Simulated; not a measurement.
AlN (wurtzite, space group No. 186) under volume change, plane-wave PAW LDA, shape and atoms relaxed at each volume.

| V (Å³/atom) | E − E(relaxed) (meV/atom) | P (GPa) | gap on the k-mesh (eV) |
|---|---|---|---|
| 9.291 | 63.0 | 23.68 | 5.06 |
| 9.597 | 26.6 | 14.62 | 4.94 |
| 9.903 | 6.4 | 6.78 | 4.67 |
| 10.210 | 0.0 | 0.00 | 4.42 |
| 10.516 | 5.8 | -5.88 | 4.16 |
| 10.822 | 22.0 | -10.95 | 3.93 |
| 11.128 | 47.2 | -15.33 | 3.69 |

Q: What does a third-order Birch–Murnaghan fit give for V₀, B₀ and B′?

A: V₀ = 10.21 Å³/atom, B₀ = 210 GPa, B′ = 3.8.

Q: How does the gap respond to pressure on average, by a straight-line fit of the gap against ln V over all seven volumes?

A: dE_g/d ln V ≈ -7.9 eV, so dE_g/dP = −(dE_g/d ln V)/B₀ ≈ 38 meV/GPa (for the gap sampled on this mesh). This is an average over the range: the gap changes faster around equilibrium and flattens at the strongest compression.

Space group P6_3mc (wurtzite). The LDA relaxation kept the symmetry of its start.

Potentials: the earlier of the program's two PAW sets. The files were generated under PBE; for other functionals the program regenerates the frozen cores, and for LDA and PBEsol the local potential too.
